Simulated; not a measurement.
Candidates compared on computed values. In a layered crystal C₃₃ measures how stiffly the sheets hold together, C₄₄ how easily they slide, and C₁₁/C₃₃ how unlike sound travels along and across them.

graphite serves as the reference. Hexagonal and trigonal crystals, c along the stacking.

Where the numbers come from: C₁₁, C₃₃, C₄₄: r²SCAN with a dispersion term, elastic tensor; density: r²SCAN, relaxed cell. The D4 dispersion term is added in values of the rows Ge2Sb2Te5, MoS2, Sb2Te3, Bi2Se3, MoSeS (P-3m1, hP6), GeSb2Te4, graphite.

Runs started from generated or typed cells of the structure named: MoS2; Bi2Se3; GeSb2Te4; graphite. No claim is made that these are known or stable phases: MoSeS (P-3m1, hP6). Ge2Sb2Te5 is an ordered cell with the Ge layers next to the gap between blocks and Sb inside (the Petrov order); the order with Ge and Sb swapped has the same space group and other elastic constants. Spin–orbit coupling is left out unless named.

Definitions used: anisotropy = C₁₁/C₃₃; longitudinal speed in the plane = √(C₁₁/ρ); longitudinal speed along c = √(C₃₃/ρ); transverse speed along c = √(C₄₄/ρ).

```
crystal              C₁₁ (GPa)  C₃₃ (GPa)  C₄₄ (GPa)  density (g/cm³)  C₁₁/C₃₃  in-plane speed (km/s)  cross-plane speed (km/s)  shear speed along c (km/s)
-------------------  ---------  ---------  ---------  ---------------  -------  ---------------------  ------------------------  --------------------------
Ge2Sb2Te5 (P-3m1)         73.3       27.0       20.2             6.16        ?                      ?                         ?                           ?
MoS2 (R3m)                 231       40.1       14.1             4.89        ?                      ?                         ?                           ?
Sb2Te3 (R-3m)             75.4       30.4       18.4             6.29      2.5                    3.5                       2.2                        1.71
Bi2Se3 (R-3m)             83.4       31.6       16.1             7.42      2.6                    3.4                       2.1                        1.47
MoSeS (P-3m1, hP6)         202       34.7       7.34             5.83      5.8                    5.9                       2.4                        1.12
GeSb2Te4 (R-3m)           82.3       35.6       20.0             6.29      2.3                    3.6                       2.4                        1.78
graphite, reference       1090       36.0       3.97             2.26       30                   22.0                       4.0                        1.33
```

Task: What belongs in the gaps?

Result: 
- MoS2: anisotropy: 231/40.1 = 5.8; in-plane speed: √(231/4.89) = 6.9 km/s; cross-plane speed: √(40.1/4.89) = 2.9 km/s; shear speed along c: √(14.1/4.89) = 1.70 km/s.
- Ge2Sb2Te5: anisotropy: 73.3/27.0 = 2.7; in-plane speed: √(73.3/6.16) = 3.4 km/s; cross-plane speed: √(27.0/6.16) = 2.1 km/s; shear speed along c: √(20.2/6.16) = 1.81 km/s.

By anisotropy (highest first): graphite (30 ± 3.7), MoS2 (5.8 ± 0.71) ≈ MoSeS (P-3m1, hP6) (5.8 ± 0.71), Ge2Sb2Te5 (2.7 ± 0.33) ≈ Bi2Se3 (2.6 ± 0.32) ≈ Sb2Te3 (2.5 ± 0.31) ≈ GeSb2Te4 (2.3 ± 0.28). The ± follows from allowances picked for this note (C₁₁ 5 %, C₃₃ 5 %, 10 % for the model), carried to first order and added in quadrature; ≈ joins neighbours closer than their two ± added in quadrature.

C₃₃ and C₄₄ depend strongly on the dispersion correction. Where several phases of a formula are at hand, those over 0.1 eV/atom above the lowest were not drawn (by r²SCAN where it compared them, else by the largest value; a layered or molecular lowest phase counts only with a dispersion term); other phases could lie lower still. Each row is the phase named, which need not be the stable one under ambient conditions. Rows were sampled with a lean to familiar crystals, related or not, whatever their agreement with measurement; tables with many equal figures were not kept. Limits of the draw: C₄₄ over 0.3 GPa; no unfamiliar magnets, and cubic perovskites only if shown or known to be stable. As a rule kept out of such tables: 4f compounds, open-shell compounds run without a Hubbard term, cells found unstable in the tests at hand, cells close to a higher symmetry, and runs set to a pressure or over 12 % in volume from the crystal's fullest run.
